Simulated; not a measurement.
F:
```cif
data_F8
_chemical_formula_sum 'F8'
_space_group_name_H-M_alt 'C2/m'
_space_group_IT_number 12
_space_group_name_Hall '-C 2y'
_cell_length_a 5.37907
_cell_length_b 3.10221
_cell_length_c 7.24420
_cell_angle_alpha 90.000
_cell_angle_beta 107.512
_cell_angle_gamma 90.000
loop_
_atom_site_label
_atom_site_type_symbol
_atom_site_symmetry_multiplicity
_atom_site_Wyckoff_symbol
_atom_site_fract_x
_atom_site_fract_y
_atom_site_fract_z
_atom_site_occupancy
F1 F 4 i 0.08266 0.00000 0.09532 1
F2 F 4 i 0.00432 0.50000 0.40448 1
```
(The calculation used a cell of 4 atoms; values per cell refer to that cell.)

Relaxed at zero pressure with plane-wave PAW r²SCAN.

Problem. The volume is lowered by 9 % and shape and atoms relax at that volume. What pressure results, and how do the axes share the change?

Solution. 0.9 GPa; a -3.4 %, b -3.8 %, c -2.2 %; the energy rises by 3 meV/atom.

Problem. The gap sampled on the k-mesh is 3.69 eV before. And after?

Solution. 3.54 eV.

Problem. Give the new structure.

Solution. 
Space group C2/m (No. 12); a = 5.198 Å, b = 2.983 Å, c = 7.084 Å, α = γ = 90.00°, β = 107.27°

```csv
atom,site,symmetry,x,y,z
F,4i,m,0.0856,0.0000,0.0972
F,4i,m,0.0055,0.5000,0.4026
```

The phase is kept; no other phase was compared at this pressure.

The workflow started from an entry of the Crystallography Open Database (COD, 23 K), which files this formula under 3 space groups. It is not the usual solid phase (space group No. 15). The cell was relaxed with r²SCAN under the symmetry of its start; its stability against distortions is not shown here. The substance is a gas or liquid at ambient conditions. A crystal of weakly bound molecules computed without a dispersion correction: the cell and the soft elastic constants depend strongly on that.

Potentials: the later of the program's two PAW sets.
